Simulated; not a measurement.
Input:

Input:
```yaml
crystal:
  lattice:
    - [3.1202406624, 0.0, 0.0]
    - [-1.5601203312, 2.7022076795, 0.0]
    - [0.0, 0.0, 4.9431699385]
  atoms:
    - { symbol: Hf, position: [0.3333333333, 0.6666666667, 0.75] }
    - { symbol: Hf, position: [0.6666666667, 0.3333333333, 0.25] }
kpoints:
  mp_grid: { grid: [15, 15, 8] }
basis: { xc_grid: 2 }
hamiltonian:
  xc: lda
  pseudopotentials: { kind: paw }
scf:
  occupations: { method: gaussian, width: 0.1 }
relax:
  f_tol: 0.002
  max_steps: 60
  cell: { stress_tol: 0.008 }
output: { eigenvalues: true }
```

Output (shortened):

```
Pseudopotential: Hf, paw, valence charge 26
Functional definition: SPW92
Crystal: 2 atoms, lattice volume = 41.679 Å³
Basis set: ecut = 420 eV, 809 PW (Γ), exchange–correlation on 48×48×72 points (8 copies of the dense FFT grid, shifted against one another)
Bands: 32, of which v1, the nominal top of the filled ones, is band 26 counted from 1 (25 counted from 0)
Symmetry: 24 space group operations
Space group: P63/mmc (ITA 194), of the structure as read, at distance tolerance 3.5e-5 Å
k-points: 135 of 1800
SCF iter   1: F=—  HF=-30953.719814 eV  |F-HF|=—  |Δ(HF+E_count)|=         —  Δρ=4.39e-3  dr2=2.35e-3  ethr=1.77e-3  ⟨swp⟩=4.5  Hψ=14248  notcnv=0
preconditioner: auto → Kerker (q_TF=auto, 2.831 Å⁻¹)
SCF iter   2: F=—  HF=-30953.719644 eV  |F-HF|=—  |Δ(HF+E_count)|=   1.70e-4  Δρ=2.57e-3  dr2=8.92e-4  ethr=4.51e-6  ⟨swp⟩=2.0  Hψ=7994  notcnv=0
SCF iter   3: F=—  HF=-30953.719758 eV  |F-HF|=—  |Δ(HF+E_count)|=   1.14e-4  Δρ=1.03e-3  dr2=2.09e-4  ethr=1.72e-6  ⟨swp⟩=2.0  Hψ=6056  notcnv=0
SCF iter   4: F=—  HF=-30953.719743 eV  |F-HF|=—  |Δ(HF+E_count)|=   1.52e-5  Δρ=2.06e-4  dr2=1.52e-5  ethr=4.02e-7  ⟨swp⟩=2.0  Hψ=6588  notcnv=0
SCF iter   5: F=—  HF=-30953.719737 eV  |F-HF|=—  |Δ(HF+E_count)|=   5.37e-6  Δρ=2.89e-5  dr2=3.84e-7  ethr=2.91e-8  ⟨swp⟩=2.0  Hψ=7333  notcnv=0
SCF iter   6: F=-30953.719737 eV  HF=-30953.719737 eV  |F-HF|=1.35e-8  |Δ(HF+E_count)|=   7.44e-8  Δρ=9.11e-6  dr2=2.38e-8  ethr=1.92e-10  ⟨swp⟩=7.8  Hψ=20913  notcnv=0
SCF 1 converged in 6 iterations: F = -30953.719737 eV  dr2 = 2.38e-8
relax step   1: F+E_penalty+E_count = -30953.71973716 eV  Δ(F+E_penalty+E_count) = +0.000e0 eV  max|allowed force component| = 3.053e-16 eV/Å  Δτ_max = 0.0000 Å  P = -0.064 GPa  Ω = 41.679 Å³  (6 SCF iters, dr2 threshold 1.00e-7 eV, accepted)
Crystal: 2 atoms, lattice volume = 41.622 Å³
iter 1 solved again at ethr=1.61e-9 eV; its pass at ethr=3.10e-3 eV (dr2=8.38e-7 eV) is discarded
SCF iter   1: F=—  HF=-30953.719752 eV  |F-HF|=—  |Δ(HF+E_count)|=         —  Δρ=7.54e-5  dr2=1.43e-6  ethr=1.61e-9  ⟨swp⟩=3.0  Hψ=22508  notcnv=0
preconditioner: auto → Kerker (q_TF=auto, 2.831 Å⁻¹)
SCF iter   2: F=—  HF=-30953.719752 eV  |F-HF|=—  |Δ(HF+E_count)|=   3.88e-7  Δρ=4.16e-5  dr2=5.19e-7  ethr=1.61e-9  ⟨swp⟩=2.0  Hψ=7761  notcnv=0
SCF iter   3: F=—  HF=-30953.719752 eV  |F-HF|=—  |Δ(HF+E_count)|=   9.71e-8  Δρ=1.42e-5  dr2=9.24e-8  ethr=9.98e-10  ⟨swp⟩=2.0  Hψ=6444  notcnv=0
SCF iter   4: F=-30953.719752 eV  HF=-30953.719752 eV  |F-HF|=1.01e-8  |Δ(HF+E_count)|=   5.82e-8  Δρ=7.40e-6  dr2=1.50e-8  ethr=1.23e-10  ⟨swp⟩=4.8  Hψ=16613  notcnv=0
SCF 2 converged in 4 iterations: F = -30953.719752 eV  dr2 = 1.50e-8
relax step   2: F+E_penalty+E_count = -30953.71975168 eV  Δ(F+E_penalty+E_count) = -1.452e-5 eV  max|allowed force component| = 3.701e-17 eV/Å  Δτ_max = 0.0000 Å  P = +0.109 GPa  Ω = 41.622 Å³  energy of the carried Pulay correction = +1.083e-5 eV  (4 SCF …
Crystal: 2 atoms, lattice volume = 41.658 Å³
iter 1 solved again at ethr=2.55e-10 eV; its pass at ethr=3.10e-3 eV (dr2=1.32e-7 eV) is discarded
SCF iter   1: F=—  HF=-30953.719759 eV  |F-HF|=—  |Δ(HF+E_count)|=         —  Δρ=3.28e-5  dr2=2.10e-7  ethr=2.55e-10  ⟨swp⟩=3.0  Hψ=22603  notcnv=0
preconditioner: auto → Kerker (q_TF=auto, 2.831 Å⁻¹)
SCF iter   2: F=-30953.719759 eV  HF=-30953.719759 eV  |F-HF|=3.14e-8  |Δ(HF+E_count)|=   9.74e-8  Δρ=1.47e-5  dr2=4.19e-8  ethr=1.03e-10  ⟨swp⟩=3.0  Hψ=18779  notcnv=0
SCF 3 converged in 2 iterations: F = -30953.719759 eV  dr2 = 4.19e-8
relax step   3: F+E_penalty+E_count = -30953.71975869 eV  Δ(F+E_penalty+E_count) = -7.013e-6 eV  max|allowed force component| = 5.181e-16 eV/Å  Δτ_max = 0.0000 Å  P = +0.002 GPa  Ω = 41.658 Å³  energy of the carried Pulay correction = +3.674e-6 eV  (2 SCF …
Crystal: 2 atoms, lattice volume = 41.658 Å³
iter 1 solved again at ethr=2.73e-9 eV; its pass at ethr=3.10e-3 eV (dr2=1.42e-6 eV) is discarded
SCF iter   1: F=—  HF=-30953.719756 eV  |F-HF|=—  |Δ(HF+E_count)|=         —  Δρ=1.46e-5  dr2=4.18e-8  ethr=2.73e-9  ⟨swp⟩=4.0  Hψ=29226  notcnv=0
preconditioner: auto → Kerker (q_TF=auto, 2.831 Å⁻¹)
SCF iter   2: F=—  HF=-30953.719756 eV  |F-HF|=—  |Δ(HF+E_count)|=   1.10e-8  Δρ=8.50e-6  dr2=1.68e-8  ethr=8.04e-11  ⟨swp⟩=2.1  Hψ=7419  notcnv=0
SCF iter   3: F=—  HF=-30953.719756 eV  |F-HF|=—  |Δ(HF+E_count)|=   5.42e-9  Δρ=3.91e-6  dr2=4.58e-9  ethr=3.23e-11  ⟨swp⟩=2.0  Hψ=7830  notcnv=0
SCF iter   4: F=—  HF=-30953.719756 eV  |F-HF|=—  |Δ(HF+E_count)|=   2.53e-9  Δρ=1.37e-6  dr2=6.84e-10  ethr=8.81e-12  ⟨swp⟩=2.1  Hψ=6909  notcnv=0
SCF iter   5: F=—  HF=-30953.719756 eV  |F-HF|=—  |Δ(HF+E_count)|=  5.31e-10  Δρ=3.18e-7  dr2=5.86e-11  ethr=1.32e-12  ⟨swp⟩=2.0  Hψ=7685  notcnv=0
SCF iter   6: F=—  HF=-30953.719756 eV  |F-HF|=—  |Δ(HF+E_count)|=  1.09e-11  Δρ=9.95e-8  dr2=5.90e-12  ethr=1.13e-13 (applied; sched 1.00e-12)  ⟨swp⟩=2.0  Hψ=7807  notcnv=0
SCF iter   7: F=-30953.719756 eV  HF=-30953.719756 eV  |F-HF|=3.64e-12  |Δ(HF+E_count)|=  3.64e-12  Δρ=1.63e-8  dr2=1.34e-13  ethr=1.00e-12  ⟨swp⟩=4.0  Hψ=20224  notcnv=0
SCF 4 converged in 7 iterations: F = -30953.719756 eV  dr2 = 1.34e-13
relax step   4: F+E_penalty+E_count = -30953.71975643 eV  Δ(F+E_penalty+E_count) = +2.259e-6 eV  max|allowed force component| = 5.181e-16 eV/Å  Δτ_max = 0.0000 Å  P = +0.002 GPa  Ω = 41.658 Å³  stress off target by 2.78e-3 GPa  SCF on the basis re-selected at …
basis re-selected at this cell: Δ(F+E_penalty+E_count) = +2.259e-6 eV, ΔP = +0.000 GPa vs the last step
the relaxation is at rest under the 24 symmetry operations that the run kept from its start: a minimum is not shown …
SCF converged after 7 iterations
Free energy (F): -30953.719756 eV
Harris-Foulkes:  -30953.719756 eV  (|F-HF|=3.64e-12)
Internal energy: -30953.712096 eV  (E = F + TS)
E sigma→0 (E₀):  -30953.715926 eV
Entropy (-TS):   -0.007661 eV (-3.830 meV/atom)
Fermi energy:    21.180677 eV
--- Per-component energies (eV) ---
  E_band       = 143.935375
  E_kinetic    = 855.146025
  E_local      = -9788.983216  (includes V_loc(G=0)·N_el)
  E_nonlocal   = -2465.060094
  E_hartree    = 4627.000508
  E_xc         = -597.145738
  E_vxc        = -535.669416  (∫ρ·V_xc dr)
  E_paw        = -13373.127375  (= ΣΔE_a)
  E_vpaw       = 2824.501050  (= ΣTr[D̂ρ^β])
  E_aug_tail   = -0.000003  (compensation charges beyond the density's cutoff)
  E_ewald      = -10216.456688
  E_core_change = 4.914485  (= ΣΔE_core)
  E_smearing   = -0.007661  (= −TS)
  E_closure    = 0.000000  (closes the sum)
  Σ components = -30953.719756   (vs F -30953.719756, Δ=0.00e0)
  [band-id]    e_kinetic+e_local+e_nonlocal+2·e_hartree+e_vxc+e_vpaw+e_augmentation_tail = 143.935364   (vs E_band 143.935375, Δ=-1.11e-5)
--- Forces (eV/Å), atoms counted from 1 ---
  atom   1  Hf     0.00000000     0.00000000     0.00000000
  atom   2  Hf     0.00000000     0.00000000     0.00000000
  max |Σ_I F_I| component: 3.70e-17 eV/Å
--- Stress (GPa, compression-positive) ---
        0.002785       0.000000       0.000000
        0.000000       0.002785       0.000000
        0.000000       0.000000      -0.000373
  P = ⅓ Tr σ = 0.0017 GPa (0.017 kbar)
--- Band table (eV; the first three rows and the last of 135) ---
  k-point 0: bands = ["-40.5767", "-40.4777", "-9.8739", "-8.9312", "-8.9312", "-8.7696", "-8.7696", "-8.7679", "9.4151", "9.4545", "9.4584", "9.4584", "9.4607", "9.4607", "9.4634", "9.4740", "9.4740", "9.4837", "9.5074", "9.5074", "9.5565", "9.5609", …
  k-point 1: bands = ["-40.5730", "-40.4815", "-9.8350", "-8.9251", "-8.9251", "-8.8137", "-8.7758", "-8.7758", "9.4155", "9.4477", "9.4477", "9.4568", "9.4591", "9.4683", "9.4683", "9.4739", "9.4739", "9.4847", "9.5109", "9.5109", "9.5567", "9.5608", …
  k-point 2: bands = ["-40.5623", "-40.4923", "-9.7230", "-8.9422", "-8.9077", "-8.9077", "-8.7935", "-8.7935", "9.4174", "9.4400", "9.4400", "9.4496", "9.4571", "9.4571", "9.4628", "9.4852", "9.4889", "9.4889", "9.5159", "9.5159", "9.5572", "9.5603", …
  k-point 134: bands = ["-40.4707", "-40.4707", "-9.6185", "-9.6185", "-9.3544", "-9.3544", "-8.9408", "-8.9408", "9.4543", "9.4543", "9.4582", "9.4582", "9.4703", "9.4703", "9.4800", "9.4800", "9.4820", "9.4820", "9.4829", "9.4829", "9.5346", "9.5346", …
--- Relaxed structure (3 steps of the walk, 3 accepted, 1 SCFs on fresh bases) ---
  F+E_penalty+E_count = -30953.71975643 eV   max|allowed force component| = 5.181e-16 eV/Å   (the final SCF, on the basis selected at the relaxed cell)
  cell:  # Å, volume = 41.6581 Å³
    - [3.120860749729532, 0.0, 0.0]
    - [-1.560430374864766, 2.7027446909395243, 0.0]
    - [0.0, 0.0, 4.9387856662838185]
  atoms:
    - { symbol: Hf, position: [0.33333333333333326, 0.6666666666666665, 0.75] }
    - { symbol: Hf, position: [0.6666666666666666, 0.33333333333333326, 0.24999999999999997] }
```

Cost: about 40 core-seconds (a rough figure) on shared cores.

Space group P6_3/mmc (hcp (Mg type)). The cell was relaxed with LDA under the symmetry of its start. No spin polarisation was allowed. Scalar-relativistic: spin–orbit coupling is off unless named, which matters more the heavier the elements.

Potentials: the later of the program's two PAW sets.

The program is a plane-wave DFT code.
